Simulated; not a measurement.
A run. Input:

Input:
```yaml
crystal:
  lattice:
    - [-3.2316989799, 3.2316989799, 2.1198685121]
    - [3.2316989799, -3.2316989799, 2.1198685121]
    - [3.2316989799, 3.2316989799, -2.1198685121]
  atoms:
    - { symbol: Li, position: [0.8175656985, 0.6041465724, 0.4122152331] }
    - { symbol: Li, position: [0.6041465724, 0.1919313393, 0.786580874] }
    - { symbol: Li, position: [0.1919313393, 0.4053504653, 0.5877847669] }
    - { symbol: Li, position: [0.4053504653, 0.8175656985, 0.213419126] }
    - { symbol: Mo, position: [0.0514913589, 0.0514913589, 0.0] }
    - { symbol: O, position: [0.2570529309, 0.0715085792, 0.3621221304] }
    - { symbol: O, position: [0.0715085792, 0.7093864488, 0.8144556483] }
    - { symbol: O, position: [0.7093864488, 0.8949308004, 0.6378778696] }
    - { symbol: O, position: [0.8949308004, 0.2570529309, 0.1855443517] }
    - { symbol: O, position: [0.4782658062, 0.4782658062, 0.0] }
kpoints:
  mp_grid: { grid: [8, 8, 8] }
hamiltonian:
  xc: r2scan
  pseudopotentials: { kind: paw }
scf:
  occupations: { method: gaussian, width: 0.01 }
relax:
  f_tol: 0.01
  max_steps: 60
  cell: { stress_tol: 0.03 }
output: { eigenvalues: true }
```

Output (shortened):

```
Pseudopotential: Li, paw, valence charge 3
Pseudopotential: Mo, paw, valence charge 14
Pseudopotential: O, paw, valence charge 6
Functional definition: r2SCAN
Crystal: 10 atoms, lattice volume = 88.559 Å³
Basis set: ecut = 500 eV, 2211 PW (Γ), exchange–correlation on 160×160×160 points (64 copies of the dense FFT grid, shifted against one another)
Bands: 38, of which v1, the nominal top of the filled ones, is band 28 counted from 1 (27 counted from 0)
Symmetry: 4 space group operations
Space group: I4 (ITA 79), of the structure as read, at distance tolerance 4.5e-5 Å
k-points: 78 of 512 (time reversal used)
SCF iter   1: F=—  HF=-8640.548615 eV  |F-HF|=—  |Δ(HF+E_count)|=         —  Δρ=1.62e-2  dr2=3.44e-1  dr2_τ=4.45e-1  ethr=1.77e-3  ⟨swp⟩=6.3  Hψ=12674  notcnv=0
preconditioner: auto → none
SCF iter   2: F=—  HF=-8640.821216 eV  |F-HF|=—  |Δ(HF+E_count)|=   2.73e-1  Δρ=2.34e-2  dr2=7.19e-1  dr2_τ=9.74e-2  ethr=6.14e-4  ⟨swp⟩=3.0  Hψ=6094  notcnv=0  defer=409
SCF iter   3: F=—  HF=-8640.702423 eV  |F-HF|=—  |Δ(HF+E_count)|=   1.19e-1  Δρ=7.07e-3  dr2=4.00e-2  dr2_τ=1.36e-3  ethr=6.14e-4  ⟨swp⟩=2.2  Hψ=3992  notcnv=0  defer=409
SCF iter   4: F=—  HF=-8640.699032 eV  |F-HF|=—  |Δ(HF+E_count)|=   3.39e-3  Δρ=3.94e-3  dr2=1.41e-2  dr2_τ=1.56e-3  ethr=7.14e-5  ⟨swp⟩=2.1  Hψ=4326  notcnv=0  defer=401
SCF iter   5: F=—  HF=-8640.696384 eV  |F-HF|=—  |Δ(HF+E_count)|=   2.65e-3  Δρ=9.86e-4  dr2=1.04e-3  dr2_τ=8.43e-5  ethr=2.52e-5  ⟨swp⟩=2.0  Hψ=4417  notcnv=0  defer=401
SCF iter   6: F=—  HF=-8640.696208 eV  |F-HF|=—  |Δ(HF+E_count)|=   1.76e-4  Δρ=2.46e-4  dr2=6.09e-5  dr2_τ=6.41e-6  ethr=1.86e-6  ⟨swp⟩=2.5  Hψ=5153  notcnv=0  defer=402
SCF iter   7: F=—  HF=-8640.696203 eV  |F-HF|=—  |Δ(HF+E_count)|=   4.82e-6  Δρ=4.80e-5  dr2=1.86e-6  dr2_τ=1.94e-7  ethr=1.09e-7  ⟨swp⟩=2.7  Hψ=4264  notcnv=0  defer=402
SCF iter   8: F=-8640.696203 eV  HF=-8640.696203 eV  |F-HF|=3.26e-8  |Δ(HF+E_count)|=   2.38e-7  Δρ=1.30e-5  dr2=3.75e-8  dr2_τ=9.82e-9  ethr=1.79e-10  ⟨swp⟩=9.0  Hψ=14596  notcnv=0
SCF 1 converged in 8 iterations: F = -8640.696203 eV  dr2 = 3.75e-8
relax step   1: F+E_penalty+E_count = -8640.69620343 eV  Δ(F+E_penalty+E_count) = +0.000e0 eV  max|allowed force component| = 3.113e-3 eV/Å  Δτ_max = 0.0000 Å  P = -0.012 GPa  Ω = 88.559 Å³  (8 SCF iters, dr2 threshold 1.00e-7 eV, accepted)
Crystal: 10 atoms, lattice volume = 88.559 Å³
iter 1 solved again at ethr=2.21e-7 eV; its pass at ethr=3.10e-3 eV (dr2=1.23e-4 eV) is discarded
SCF iter   1: F=—  HF=-8640.696204 eV  |F-HF|=—  |Δ(HF+E_count)|=         —  Δρ=1.31e-5  dr2=3.73e-8  dr2_τ=9.53e-9  ethr=2.21e-7  ⟨swp⟩=3.1  Hψ=20957  notcnv=0
preconditioner: auto → none
SCF iter   2: F=—  HF=-8640.696203 eV  |F-HF|=—  |Δ(HF+E_count)|=   6.39e-7  Δρ=6.88e-6  dr2=1.34e-8  dr2_τ=3.12e-9  ethr=6.65e-11  ⟨swp⟩=2.0  Hψ=5144  notcnv=0
SCF iter   3: F=—  HF=-8640.696203 eV  |F-HF|=—  |Δ(HF+E_count)|=   1.79e-8  Δρ=5.84e-6  dr2=4.38e-8  dr2_τ=4.45e-9  ethr=2.39e-11  ⟨swp⟩=2.0  Hψ=5147  notcnv=0  recentre
SCF iter   4: F=—  HF=-8640.696203 eV  |F-HF|=—  |Δ(HF+E_count)|=   6.49e-9  Δρ=6.04e-7  dr2=2.29e-10  dr2_τ=6.58e-11  ethr=2.39e-11  ⟨swp⟩=2.2  Hψ=4236  notcnv=0
SCF iter   5: F=-8640.696203 eV  HF=-8640.696203 eV  |F-HF|=1.82e-12  |Δ(HF+E_count)|=  5.46e-11  Δρ=2.07e-7  dr2=1.21e-11  dr2_τ=2.05e-12  ethr=1.00e-12  ⟨swp⟩=3.0  Hψ=10543  notcnv=0
SCF 2 converged in 5 iterations: F = -8640.696203 eV  dr2 = 1.21e-11
relax step   2: F+E_penalty+E_count = -8640.69620344 eV  Δ(F+E_penalty+E_count) = -6.907e-9 eV  max|allowed force component| = 3.173e-3 eV/Å  Δτ_max = 0.0000 Å  P = -0.012 GPa  Ω = 88.559 Å³  stress off target by 2.40e-2 GPa  SCF on the basis re-selected at …
basis re-selected at this cell: Δ(F+E_penalty+E_count) = -6.907e-9 eV, ΔP =  0.000 GPa vs the last step
the relaxation is at rest under the 4 symmetry operations that the run kept from its start: a minimum is not shown …
SCF converged after 5 iterations
Stability not checked: this state was not tested for a lower state beside it, because too few of the mixer's solves of this state at the end of the SCF gave a …
Free energy (F): -8640.696203 eV
Harris-Foulkes:  -8640.696203 eV  (|F-HF|=1.82e-12)
Internal energy: -8640.696203 eV  (E = F + TS)
E sigma→0 (E₀):  -8640.696203 eV
Fermi energy:    7.572258 eV
--- Per-component energies (eV) ---
  E_band       = -612.221349
  E_kinetic    = 1413.423677
  E_local      = -3478.032511  (includes V_loc(G=0)·N_el)
  E_nonlocal   = 241.933143
  E_hartree    = 1197.902327
  E_xc         = -591.330908
  E_vxc        = -850.836719  (∫ρ·V_xc dr)
  E_paw        = -4102.306246  (= ΣΔE_a)
  E_vpaw       = -390.080829  (= ΣTr[D̂ρ^β])
  E_aug_tail   = 0.004721  (compensation charges beyond the density's cutoff)
  E_vtau       = 55.562517  (kinetic-family band-sum trace: ∫τ·v_τ [+ j·A + Jᵃ·Aᵃ] dr)
  E_ewald      = -3321.909499
  E_core_change = -0.380908  (= ΣΔE_core)
  E_smearing   =  0.000000  (= −TS)
  E_closure    = 0.000000  (closes the sum)
  Σ components = -8640.696203   (vs F -8640.696203, Δ=0.00e0)
  [band-id]    e_kinetic+e_local+e_nonlocal+2·e_hartree+e_vxc+e_vpaw+e_augmentation_tail+e_vtau = -612.221346   (vs E_band -612.221349, Δ=3.14e-6)
--- Forces (eV/Å), atoms counted from 1 ---
  atom   1  Li    -0.00162299     0.00133264    -0.00004503
  atom   2  Li    -0.00133264    -0.00162299    -0.00004503
  atom   3  Li     0.00162299    -0.00133264    -0.00004503
  atom   4  Li     0.00133264     0.00162299    -0.00004503
  atom   5  Mo     0.00000000     0.00000000    -0.00317313
  atom   6  O     -0.00077349    -0.00180656     0.00041436
  atom   7  O      0.00180656    -0.00077349     0.00041436
  atom   8  O      0.00077349     0.00180656     0.00041436
  atom   9  O     -0.00180656     0.00077349     0.00041436
  atom  10  O      0.00000000     0.00000000     0.00169393
  max |Σ_I F_I| component: 1.91e-6 eV/Å
--- Stress (GPa, compression-positive) ---
       -0.023976       0.000000       0.000000
        0.000000      -0.023976       0.000000
        0.000000       0.000000       0.012461
  P = ⅓ Tr σ = -0.0118 GPa (-0.118 kbar)
--- Band table (eV; the first three rows and the last of 78) ---
  k-point 0: bands = ["-57.4237", "-38.0157", "-37.9761", "-37.9746", "-37.9746", "-30.9200", "-30.7894", "-30.7894", "-12.6484", "-11.8775", "-11.4474", "-10.5659", "-10.5659", "1.0477", "1.9510", "1.9680", "2.0976", "2.0976", "3.1689", "3.1689", "3.1929", …
  k-point 1: bands = ["-57.4237", "-38.0147", "-37.9777", "-37.9746", "-37.9740", "-30.9200", "-30.7895", "-30.7894", "-12.6383", "-11.8554", "-11.4457", "-10.6146", "-10.5601", "1.1074", "1.8271", "1.9936", "2.0914", "2.2519", "3.0694", "3.1483", "3.3086", …
  k-point 2: bands = ["-57.4237", "-38.0119", "-37.9810", "-37.9748", "-37.9734", "-30.9201", "-30.7898", "-30.7895", "-12.6162", "-11.7913", "-11.4355", "-10.7459", "-10.5473", "1.2831", "1.7229", "2.0518", "2.0957", "2.3930", "2.8436", "3.1382", "3.5248", …
  k-point 77: bands = ["-57.4237", "-37.9953", "-37.9851", "-37.9851", "-37.9763", "-30.9203", "-30.7903", "-30.7903", "-12.5424", "-11.5578", "-11.4187", "-10.8272", "-10.8272", "0.9984", "2.0077", "2.2054", "2.2304", "2.2304", "2.4318", "3.6864", "3.6864", …
--- Relaxed structure (1 steps of the walk, 1 accepted, 1 SCFs on fresh bases) ---
  F+E_penalty+E_count = -8640.69620344 eV   max|allowed force component| = 3.173e-3 eV/Å   (the final SCF, on the basis selected at the relaxed cell)
  cell:  # Å, volume = 88.5586 Å³
    - [-3.2316989799, 3.2316989799, 2.1198685121]
    - [3.2316989799, -3.2316989799, 2.1198685121]
    - [3.2316989799, 3.2316989799, -2.1198685121]
  atoms:
    - { symbol: Li, position: [0.81756569845, 0.604146572425, 0.41221523312499997] }
    - { symbol: Li, position: [0.6041465724250001, 0.1919313393, 0.7865808739750001] }
    - { symbol: Li, position: [0.19193133930000003, 0.4053504653250001, 0.587784766875] }
    - { symbol: Li, position: [0.4053504653250001, 0.8175656984500002, 0.21341912602500004] }
    - { symbol: Mo, position: [0.05149135889999999, 0.05149135889999999, 0.0] }
    - { symbol: O, position: [0.257052930875, 0.0715085792, 0.36212213042499997] }
    - { symbol: O, position: [0.07150857919999998, 0.709386448775, 0.8144556483250001] }
    - { symbol: O, position: [0.709386448775, 0.8949308004499998, 0.637877869575] }
    - { symbol: O, position: [0.8949308004499998, 0.2570529308749999, 0.18554435167499994] }
    - { symbol: O, position: [0.4782658061999999, 0.4782658061999999, 0.0] }
```

Cost: about 4 core-minutes (a rough figure) on shared cores.

The first step of the workflow began from a Materials Project structure, measured or hypothetical; the Crystallography Open Database copy checked does not list it. COD files the formula under space group No. 2, so this cell is another polymorph or a model. Its standing as an ambient phase is unchecked. Symmetry was held in the r²SCAN relaxation; its stability against distortions is not shown here. The run is not spin-polarised. No Hubbard U is applied. Spin–orbit coupling is left out wherever it is not named.

Potentials: the later of the program's two PAW sets.

The program is a plane-wave DFT code.
